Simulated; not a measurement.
BaZrO3:
```
BaZrO3
1.0
    4.14736     0.00000     0.00000
    0.00000     4.14736     0.00000
    0.00000     0.00000     4.14736
O Ba Zr
3 1 1
Cartesian
  0.00000   2.07368   2.07368
  2.07368   0.00000   2.07368
  2.07368   2.07368   0.00000
  0.00000   0.00000   0.00000
  2.07368   2.07368   2.07368
```

x, y and z are the axes in which the lattice vectors are written.

Task: Give the high-frequency dielectric tensor and the Born effective charge tensors of the independent atoms from DFPT, LDA (plane waves, PAW).

Result: 
ε∞:
```
4.91  0.00  0.00
0.00  4.91  0.00
0.00  0.00  4.91
```
Z* of atom 1 (O), rows: field, columns: displacement, in e:
```
-4.78   0.00   0.00
 0.00  -2.03   0.00
 0.00   0.00  -2.03
```
Z* of atom 4 (Ba), rows: field, columns: displacement, in e:
```
2.75  0.00  0.00
0.00  2.75  0.00
0.00  0.00  2.75
```
Z* of atom 5 (Zr), rows: field, columns: displacement, in e:
```
6.10  0.00  0.00
0.00  6.10  0.00
0.00  0.00  6.10
```

Space group Pm-3m (cubic perovskite). Symmetry was held in the LDA relaxation. At this level the phase is dynamically unstable (imaginary phonons). The run is not spin-polarised. Spin–orbit coupling is left out wherever it is not named.

Potentials: the later of the program's two PAW sets.
